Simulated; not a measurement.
SrTe:
```cif
data_SrTe
_chemical_formula_sum 'Sr1 Te1'
_space_group_name_H-M_alt 'P 1'
_space_group_IT_number 1
_cell_length_a 4.74174
_cell_length_b 4.74174
_cell_length_c 4.74174
_cell_angle_alpha 60.000
_cell_angle_beta 60.000
_cell_angle_gamma 60.000
loop_
_space_group_symop_operation_xyz
  'x, y, z'
loop_
_atom_site_label
_atom_site_type_symbol
_atom_site_fract_x
_atom_site_fract_y
_atom_site_fract_z
_atom_site_occupancy
Sr1 Sr 0.00000 0.00000 0.00000 1
Te1 Te 0.50000 0.50000 0.50000 1
```

Relaxed with r²SCAN.

Question: Decompose the optical modes at the zone centre into irreducible representations, and say which are infrared and Raman allowed.

Answer: Point group m-3m: Γ_opt = T1u. Infrared: T1u. Raman: none.

Question: Assign frequencies (DFPT, r²SCAN in a plane-wave PAW code; without the LO–TO term).

Answer: T1u 117 cm⁻¹.

Space group Fm-3m (rock salt). Symmetry was held in the r²SCAN relaxation; of distortions, only those at the zone centre were tested. Scalar-relativistic: spin–orbit coupling is off unless named, which matters more the heavier the elements.

Potentials: the later of the program's two PAW sets.
